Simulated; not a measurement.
All cells below were computed with r2SCAN (plane-wave PAW, no spin polarisation, atoms fixed as given).

Task: Which of them gave these results: no gap, pressure 8.2 GPa, largest force 1.30 eV/Å, largest positive Bader charge +1.83 e?
A.
ZrBr3 (500 eV, 6×6×6 mesh on the cell that ran, as a rule the primitive one, fermi-dirac 0.1 eV)
```cif
data_structure
_symmetry_space_group_name_H-M 'P6_3/mcm'
_symmetry_Int_Tables_number 193
_cell_length_a 6.5380
_cell_length_b 6.5380
_cell_length_c 5.9879
_cell_angle_alpha 90.000
_cell_angle_beta 90.000
_cell_angle_gamma 120.000
_cell_volume 221.66
loop_
_atom_site_label
_atom_site_type_symbol
_atom_site_symmetry_multiplicity
_atom_site_Wyckoff_symbol
_atom_site_fract_x
_atom_site_fract_y
_atom_site_fract_z
_atom_site_occupancy
Zr1 Zr 2 b 0.00000 0.00000 0.50000 1
Br1 Br 6 g 0.32500 0.00000 0.75000 1
```
B.
Zr2Rh (500 eV, 6×6×6 mesh on the cell that ran, as a rule the primitive one, methfessel-paxton 0.0308 eV)
```
Rh Zr
1.0
    -3.28723    3.28723    2.83635
     3.28723   -3.28723    2.83635
     3.28723    3.28723   -2.83635
Rh Zr
2 4
Direct
  0.25000 0.25000 0.00000
  0.75000 0.75000 0.00000
  0.66670 0.16670 0.83340
  0.16670 0.33330 0.50000
  0.33330 0.83330 0.16660
  0.83330 0.66670 0.50000
```
C.
K2LiAlF6 (500 eV, 6×6×6 mesh on the cell that ran, as a rule the primitive one, gaussian 0.0159 eV)
Space group Fm-3m (No. 225). a = 7.893 Å, b = 7.893 Å, c = 7.893 Å, α = 90.00°, β = 90.00°, γ = 90.00°
```tsv
atom	site	symmetry	x	y	z
K	8c	-43m	0.2500	0.7500	0.7500
Li	4b	m-3m	0.5000	0.0000	0.0000
Al	4a	m-3m	0.0000	0.0000	0.0000
F	24e	4m.m	0.2311	0.0000	0.0000
```

Result: A. The others gave Zr2Rh: no gap, -4.1 GPa; K2LiAlF6: gap 8.67 eV, -1.5 GPa.

Origins: ZrBr3, a known structure type with other elements, at an estimated volume; Zr2Rh, a database entry at a rescaled volume; K2LiAlF6, a database entry at a rescaled volume. Caveats for one or more cells: many states at the Fermi level without spin polarisation, so a magnetic state may lie lower.

Cost: 3 timed runs behind this (inputs of 6 to 10 atoms) took 65 s to 2.4 min of wall time each, on one thread (processor not recorded). The program was a development build.
